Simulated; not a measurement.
BaZrO$_{3}$ (cubic perovskite, Pm-3m) at seven volumes, HSE06 in a plane-wave PAW code, scaled uniformly. One row is withheld.

| V (Å³/atom) | P (GPa) |
|---|---|
| 13.406 | ? |
| 13.848 | 11.71 |
| 14.290 | 5.40 |
| 14.732 | 0.03 |
| 15.174 | -4.55 |
| 15.616 | -8.45 |
| 16.058 | -11.77 |

### Question
Fit the shown pressures and predict the withheld one.

### Answer
P = (3/2)B₀(x^(7/2) − x^(5/2))[1 + (3/4)(B′ − 4)(x − 1)] with x = (V₀/V)^(2/3). Least squares on the six rows gives V₀ = 14.734 Å³/atom, B₀ = 165 GPa, B′ = 4.34. At V = 13.406, x = 1.0650 and P = 19.14 GPa. The run itself gave 19.14 GPa.

The HSE06 relaxation kept the symmetry of its start. The run is not spin-polarised. Spin–orbit coupling is left out wherever it is not named.

Potentials: the later of the program's two PAW sets.
